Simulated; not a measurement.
Crystals of one structure type (CsCl type), relaxed and computed with PBE in a plane-wave PAW code.

```tsv
crystal	a (Å)	ΔH_f (eV/atom)	spin order and moments (μB)
AlCo	2.852	-0.59	moments vanished
TiCo	2.986	-0.40	ferromagnetic; net 0.44 per atom; largest site about 1.0
FeCo	…	…	…
GaCo	2.881	-0.26	moments vanished
CoGe	2.930	-0.02	ferromagnetic; net 0.41 per atom; largest site about 0.8
```

Task: Complete the blanks.

Result: 
- FeCo, a (Å): 2.845
- FeCo, ΔH_f (eV/atom): -0.07
- FeCo, spin order and moments (μB): ferromagnetic; net 2.27 per atom; largest site about 2.9

Spin orders computed, not proven ground states: TiCo, CsCl type ferromagnetic; FeCo, CsCl type ferromagnetic; CoGe, CsCl type ferromagnetic. Constructed cells (a structure type filled with these elements, in neither database checked): CoGe, CsCl type. Began spin-polarised and lost the moments: AlCo, CsCl type; GaCo, CsCl type. All cells were relaxed under the symmetry of their starts (and spin orders); stability against distortions was not tested throughout. Scalar-relativistic: spin–orbit coupling is off unless named, which matters more the heavier the elements.

Potentials: the later of the program's two PAW sets.

Formation energies count from the lowest solids of the elements computed at the same level, not from gases.
